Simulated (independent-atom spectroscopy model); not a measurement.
Model calculation of the specular X-ray reflectivity by Parratt recursion with Névot-Croce roughness and Henke factors; no beam divergence or background; θ is the grazing angle of incidence, not 2θ. Photon energy 17479.3 eV (λ = 0.7093 Å).

Question: A film of ZrO₂ lies on Si (density 2.33 g/cm³, roughness 0.47 nm). What thickness, density and surface roughness give this curve?

| θ (°) | log₁₀ R |
| --- | --- |
| 0.09 | -0.01 |
| 0.13 | -0.25 |
| 0.17 | -0.76 |
| 0.21 | -1.64 |
| 0.25 | -2.62 |
| 0.29 | -2.26 |
| 0.33 | -2.31 |
| 0.37 | -2.69 |
| 0.41 | -3.40 |
| 0.45 | -3.46 |
| 0.49 | -3.20 |
| 0.53 | -3.27 |
| 0.57 | -3.62 |
| 0.61 | -4.16 |
| 0.65 | -4.08 |
| 0.69 | -3.88 |
| 0.73 | -3.95 |
| 0.77 | -4.26 |
| 0.81 | -4.66 |
| 0.85 | -4.58 |
| 0.89 | -4.43 |
| 0.93 | -4.50 |
| 0.97 | -4.76 |
| 1.01 | -5.05 |
| 1.05 | -5.01 |
| 1.09 | -4.91 |
| 1.13 | -4.98 |
| 1.17 | -5.19 |
| 1.21 | -5.40 |
| 1.25 | -5.39 |
| 1.29 | -5.34 |
| 1.33 | -5.41 |
| 1.37 | -5.58 |
| 1.41 | -5.73 |
| 1.45 | -5.75 |
| 1.49 | -5.75 |
| 1.53 | -5.81 |
| 1.57 | -5.94 |
| 1.61 | -6.06 |
| 1.65 | -6.10 |
| 1.69 | -6.12 |
| 1.73 | -6.19 |
| 1.77 | -6.30 |
| 1.81 | -6.39 |
| 1.85 | -6.45 |
| 1.89 | -6.49 |
| 1.93 | -6.56 |
| 1.97 | -6.65 |
| 2.01 | -6.73 |
| 2.05 | -6.79 |

Answer: The curve was made with thickness 10.1 nm, density 5.11 g/cm³ and roughness 0.23 nm. In a fit the fringe spacing fixes the thickness, the fringe contrast, and the critical angle where the film's is the higher one, the density, and the decay at high angle the roughness. Three successive clear minima on this grid, from 0.81° to 1.21°, give λ/(2Δsin θ) ≈ 10 nm without a refraction correction.
